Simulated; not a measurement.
BaCuSF in space group P4/nmm (No. 129; Ba on 2c, Cu on 2b, S on 2c, F on 2a), DFT-PBEsol with PAW potentials. The conduction-band minimum lies at Γ, with 1 equivalent valley. Second derivatives d²E/dk² of the lowest band at one valley (eV·Å²), along Cartesian directions:

| direction | d²E/dk² |
|---|---|
| [100] | 21.24 |
| [010] | 21.24 |
| [001] | 3.718 |
| [110] | 21.25 |
| [101] | 12.48 |
| [011] | 12.48 |

Q: Find the principal effective masses, the density-of-states mass and the conductivity mass.

A: Off-diagonal terms follow from H_xy = H[110] − (H_xx + H_yy)/2, and m*/mₑ = 7.620 eV·Å² over each eigenvalue: 0.36, 0.36, 2.0. One valley's DOS mass (m₁m₂m₃)^(1/3) = 0.64, conductivity mass 3/(Σ 1/mᵢ) = 0.49 mₑ.

Q: What effective density of states Nc follows at 300 K for parabolic valleys?

A: Nc = 2.509e19 × 1 × (0.64)^(3/2) ≈ 1.3e19 cm⁻³.

Q: With the computed static dielectric constant 13.7 (mean of the diagonal), estimate a hydrogenic donor's binding energy and radius.

A: E = 13.606 eV × 0.49/13.7² ≈ 36 meV; a = 0.529 Å × ε/m* ≈ 15 Å. Semilocal masses tend to be too small when the gap is underestimated.

The first step of the workflow began from a Materials Project structure, measured or hypothetical; the Crystallography Open Database copy checked does not list it. Its standing as an ambient phase is unchecked. Symmetry was held in the PBEsol relaxation; its stability against distortions is not shown here. The run is not spin-polarised. No Hubbard U is applied. Scalar-relativistic: spin–orbit coupling is off unless named, which matters more the heavier the elements.

Potentials: the earlier of the program's two PAW sets. The files were generated under PBE; for other functionals the program regenerates the frozen cores, and for LDA and PBEsol the local potential too.
